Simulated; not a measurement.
MgI2:
```xyz
3
Lattice="4.0764 0.0000 0.0000 -2.0382 3.5303 0.0000 0.0000 0.0000 6.6890" Properties=species:S:1:pos:R:3 pbc="T T T"
Mg     0.0000     0.0000     0.0000
I      0.0000     2.3535     1.6568
I      2.0382     1.1768     5.0321
```

x, y and z are the axes in which the lattice vectors are written.

**Question.** Give the high-frequency dielectric tensor and the Born effective charge tensors of the independent atoms from DFPT, DFT-LDA with PAW potentials.

**Answer.** 
ε∞:
```
4.75  0.00  0.00
0.00  4.75  0.00
0.00  0.00  4.32
```
Z* of atom 1 (Mg), rows: field, columns: displacement, in e:
```
2.46  0.00  0.00
0.00  2.46  0.00
0.00  0.00  1.65
```
Z* of atom 2 (I), rows: field, columns: displacement, in e:
```
-1.23   0.00   0.00
 0.00  -1.23   0.00
 0.00   0.00  -0.82
```

Space group P-3m1 (CdI2 type). The cell was relaxed with LDA under the symmetry of its start; phonons on a q-mesh show no instability. A crystal of weakly bound layers computed without a dispersion correction: the cell and the soft elastic constants depend strongly on that. Scalar-relativistic: spin–orbit coupling is off unless named, which matters more the heavier the elements.

Potentials: the later of the program's two PAW sets.
